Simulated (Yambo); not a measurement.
Yambo input for a free-standing MoS2 bilayer (symmetry P-3m1, slab cell 28.4 Å high) (a = 3.1555 Å, b = 3.1555 Å, c = 28.4000 Å, α = 90.00°, β = 90.00°, γ = 120.00°), on norm-conserving PBE (Quantum ESPRESSO, 80 Ry, scalar-relativistic) wavefunctions on a 18×18×1 mesh:

```
rim_cut
optics
chi
dipoles
kernel
RandQpts= 1000000
RandGvec= 2 Ry
CUTGeo= "slab z"
FFTGvecs= 30 Ry
Chimod= "HARTREE"
NGsBlkXd= 2 Ry
% QpntsRXd
 1 | 1 |
%
% BndsRnXd
 3 | 72 |
%
GrFnTpXd= "R"
% EnRngeXd
 0.0 | 20.0 | eV
%
% DmRngeXd
 0.2 | 0.2 | eV
%
CGrdSpXd= 50
ETStpsXd= 161
% LongDrXd
 1.0 | 0.0 | 0.0 |
%
```

First lines of the file o-*.alpha_q1_inv_rpa_dyson:

```
Polarizability  ( -<<X>> ) @ Q(1):   1.00000000     0.00000000     0.00000000    [q->0 direction]
#
# Polarizability units: length
#
# [ X ] Hartree size     :  115
# [GEN] GF Energies     : Perdew, Burke & Ernzerhof(X)+Perdew, Burke & Ernzerhof(C)
# [GEN] Green`s Function     : Retarded
#
# [GEN] Gauge     : Length
# [GEN] [r,Vnl] included     : yes
#
#    E[1] [eV]     Im(alpha)     Re(alpha)     Im(alpha_o)     Re(alpha_o)
#
     0.000000     -0.541533E-8     26.15963     0.77682E-17     27.74987
     0.125000     0.121769     26.19675     0.133394     27.79048
     0.250000     0.246754     26.30901     0.270458     27.91337
     0.375000     0.378440     26.49927     0.415181     28.12178
     0.500000     0.520907     26.77251     0.572249     28.42140
     0.625000     0.679264     27.13627     0.747571     28.82084
     0.750000     0.860331     27.60127     0.949077     29.33241
     0.875000     1.073758     28.18247     1.188070     29.97330
     1.000000     1.334047     28.90059     1.481647     30.76746
     1.125000     1.664485     29.78444     1.857445     31.74830
     1.250000     2.105465     30.87394     2.363689     32.96233
     1.375000     2.733645     32.22174     3.092403     34.47092
     1.500000     3.707412     33.87733     4.234505     36.33079
     1.625000     5.337325     35.76597     6.164881     38.44656
     1.750000     7.826646     37.38126     9.128847     40.19879
     1.875000     10.89734     38.36844     12.77893     41.11733
     2.000000     13.74061     37.97726     16.00185     40.40085
     2.125000     15.10735     38.65392     17.67437     41.11297
     2.250000     18.32708     40.69059     21.80405     43.10916
     2.375000     23.57813     41.90419     28.34433     43.54806
     2.500000     30.50495     41.14543     36.25083     40.70578
     2.625000     37.51595     36.75205     42.18738     33.56775
     2.750000     41.81140     30.03023     44.12456     25.90826
     2.875000     43.78527     22.91086     44.27925     18.89984
     3.000000     43.37830     15.31599     42.19170     11.93856
     3.125000     39.76210     9.627005     37.52221     7.663263
     3.250000     36.24411     6.915555     33.87364     6.278427
     3.375000     33.54317     4.947314     31.39919     5.274370
     3.500000     30.69087     3.763148     28.95055     4.795325
     3.625000     28.37602     3.833022     27.17017     5.312357
     3.750000     27.63813     4.460890     26.90585     6.060426
```
(The file goes on to the top of the energy range; α is in bohr.) Convergence of the RPA response with its 18×18×1 mesh was not tested.

Spin-orbit coupling is not included.

Geometry relaxed with PBE+D3(BJ).
